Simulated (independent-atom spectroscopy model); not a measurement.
# X-ray reflectivity of WS₂ / SiC

Model calculation of the specular X-ray reflectivity by Parratt recursion with Névot-Croce roughness and Henke factors; no beam divergence or background; θ is the grazing angle of incidence, not 2θ. Photon energy 8047.8 eV; layers from the top.

| layer | density (g/cm³) | thickness (nm) | roughness of its top (nm) |
| --- | --- | --- | --- |
| WS₂ | 7.49 | 12.1 | 0.23 |
| SiC | 3.21 | substrate | 0.88 |

(θ (°), log₁₀ R): (0.100, -0.02), (0.150, -0.03), (0.200, -0.04), (0.250, -0.06), (0.300, -0.13), (0.350, -0.27), (0.400, -0.57), (0.450, -1.12), (0.500, -1.89), (0.550, -1.93), (0.600, -1.78), (0.650, -1.83), (0.700, -2.06), (0.750, -2.43), (0.800, -2.81), (0.850, -2.85), (0.900, -2.72), (0.950, -2.70), (1.000, -2.79), (1.050, -2.98), (1.100, -3.23), (1.150, -3.41), (1.200, -3.42), (1.250, -3.37), (1.300, -3.37), (1.350, -3.45), (1.400, -3.59), (1.450, -3.74), (1.500, -3.85), (1.550, -3.88), (1.600, -3.88), (1.650, -3.90), (1.700, -3.96), (1.750, -4.05), (1.800, -4.15), (1.850, -4.22), (1.900, -4.27), (1.950, -4.30), (2.000, -4.34), (2.050, -4.39)

The reflectivity stays below one half from 0.4° on. Away from its ends the grid shows 3 minima deeper than 0.02 in log₁₀ R, and log₁₀ R is -4.4 at 2.05°.
